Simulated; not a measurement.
With the unnamed program at the PBE level (PAW), ScRh$_{3}$N in the anti-perovskite structure (Pm-3m) relaxes to a = 4.099 Å. Sc has 12 nearest neighbours from 2.90 Å (cuboctahedral); N has 6 nearest neighbours from 2.05 Å (octahedral). Its formation energy from the elements is -0.35 eV/atom, with no fitted shifts.

Electronic character: metallic (no gap). Gap from PBE with spin–orbit coupling: none (metallic). The magnetic state found is non-magnetic (starting moments vanished).

An equation-of-state fit gives a bulk modulus of 206 GPa.

The start of the workflow was typed in or built on a structure type; neither database checked (COD, Materials Project) lists it. Its standing as an ambient phase is unchecked. The cell was relaxed with PBE under the symmetry of its start; its stability against distortions is not shown here. The workflow began spin-polarised and lost its moments. The references are the lowest solids computed at this level, not always the standard phases (solids in place of the gases). Scalar-relativistic: spin–orbit coupling is off unless named, which matters more the heavier the elements.

Potentials: the earlier of the program's two PAW sets.
